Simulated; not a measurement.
LaScO$_{3}$:
Space group Pnma (No. 62); a = 5.764 Å, b = 8.039 Å, c = 5.639 Å, α = β = γ = 90.00°

| atom | site | symmetry | x | y | z |
|---|---|---|---|---|---|
| La | 4c | .m. | 0.4542 | 0.2500 | 0.4882 |
| O | 8d | 1 | 0.2040 | 0.0534 | 0.2042 |
| Sc | 4b | -1 | 0.0000 | 0.0000 | 0.5000 |
| O | 4c | .m. | 0.0337 | 0.2500 | 0.6000 |

Relaxed with PBEsol (plane waves, PAW). Indices refer to the conventional cell of Pnma, a = 5.7642 Å, b = 8.0390 Å, c = 5.6391 Å, α = 90.00°, β = 90.00°, γ = 90.00°.

Problem. Simulate the powder diffraction pattern (Ag Kα, λ = 0.560885 Å; lines above 1 %) up to 2θ = 30°.

Solution. Simulated powder pattern, Ag Kα, λ = 0.560885 Å (kinematic, ideal powder, no thermal factors, no anomalous dispersion; the 30 strongest lines at most, above 1 %, up to 2θ = 30°):

| 2θ (°) | d (Å) | I/Imax (%) | hkl |
|---|---|---|---|
| 7.98 | 4.031 | 23 | (101) |
| 8.00 | 4.019 | 14 | (020) |
| 8.93 | 3.603 | 10 | (111) |
| 11.17 | 2.882 | 22 | (200) |
| 11.31 | 2.846 | 100 | (121) |
| 11.42 | 2.820 | 23 | (002) |
| 11.87 | 2.713 | 6.4 | (210) |
| 13.75 | 2.342 | 13 | (220) |
| 13.96 | 2.308 | 15 | (022) |
| 14.44 | 2.232 | 4.9 | (131) |
| 16.00 | 2.015 | 26 | (202) |
| 16.04 | 2.010 | 16 | (040) |
| 16.43 | 1.962 | 4.9 | (230) |
| 16.50 | 1.955 | 8.3 | (212) |
| 17.94 | 1.799 | 6.4 | (141) |
| 18.19 | 1.774 | 14 | (311) |
| 19.49 | 1.657 | 14 | (321) |
| 19.59 | 1.649 | 12 | (240) |
| 19.73 | 1.637 | 13 | (042) |
| 19.78 | 1.633 | 28 | (123) |
| 21.48 | 1.505 | 7.5 | (331) |
| 22.73 | 1.423 | 15 | (242) |
| 22.81 | 1.418 | 4.2 | (410) |
| 24.43 | 1.325 | 4.1 | (313) |
| 25.43 | 1.274 | 5.7 | (323) |
| 25.49 | 1.271 | 11 | (161) |
| 25.57 | 1.267 | 5.2 | (412) |
| 26.93 | 1.205 | 4.3 | (351) |
| 28.05 | 1.157 | 5.5 | (432) |
| 29.04 | 1.118 | 5.4 | (511) |

The PBEsol relaxation kept the symmetry of its start. No spin polarisation was allowed. Scalar-relativistic: spin–orbit coupling is off unless named, which matters more the heavier the elements.

Potentials: the later of the program's two PAW sets.
